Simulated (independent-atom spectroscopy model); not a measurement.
Peak areas are calculated for a homogeneous solid (computed cross sections, dipole angular factors, TPP-2M paths, tabulated binding energies of the elements, no chemical shifts). The TPP-2M gap parameter is set to 0, which shortens the paths if the solid is an insulator. At this photon energy non-dipole terms are ignored and TPP-2M is extrapolated. Listed are full shells bound by more than 14 eV, with kinetic energy above 150 eV and area above 1 % of the strongest (a doublet is listed only if both partners pass the cuts on binding and kinetic energy, and then whole if its stronger partner passes 1 %); Auger lines and the 2s levels of N, O and F are left out, and shallow levels are bands in real solids. Conditions: photon energy 2984.3 eV, 45° between source and analyser; density 5.23 g/cm³.

Q: Which composition gives this spectrum?

```
binding energy (eV)  relative intensity
               23.1                 3.8
               24.4                 2.0
               43.8                 2.5
               72.6                 1.7
               75.1                 8.2
               77.3                 4.4
              117.8                 3.9
              122.5                 6.8
              155.8                11.0
              157.7                 7.6
              298.8                27.9
              310.6                14.9
              392.0                14.6
              932.7                55.3
              952.3                29.0
             1096.7                32.0
             1559.0                39.6
             2080.0               100.0
             2156.0                50.2
             2373.0                24.4
```

In this model the signal per atom, relative to the largest, is 1.00 for the peak at 2080.0, 0.396 for the peak at 1559.0, 0.553 for the peak at 932.7.

A. Y₃Al₇Cu₂
B. YAl₈Cu₄
C. YAl₆Cu₆
D. YAlCu

A: D. Assignments: 23.1 Y 4p3/2, 24.4 Y 4p1/2, 43.8 Y 4s, 72.6 Al 2p, 75.1 Cu 3p3/2, 77.3 Cu 3p1/2, 117.8 Al 2s, 122.5 Cu 3s, 155.8 Y 3d5/2, 157.7 Y 3d3/2, 298.8 Y 3p3/2, 310.6 Y 3p1/2, 392.0 Y 3s, 932.7 Cu 2p3/2, 952.3 Cu 2p1/2, 1096.7 Cu 2s, 1559.0 Al 1s, 2080.0 Y 2p3/2, 2156.0 Y 2p1/2, 2373.0 Y 2s. Intensity over signal per atom gives Y 100.0/1.00 ≈ 100, Al 39.6/0.396 ≈ 100, Cu 55.3/0.553 ≈ 100, in the ratio 1 : 1 : 1.
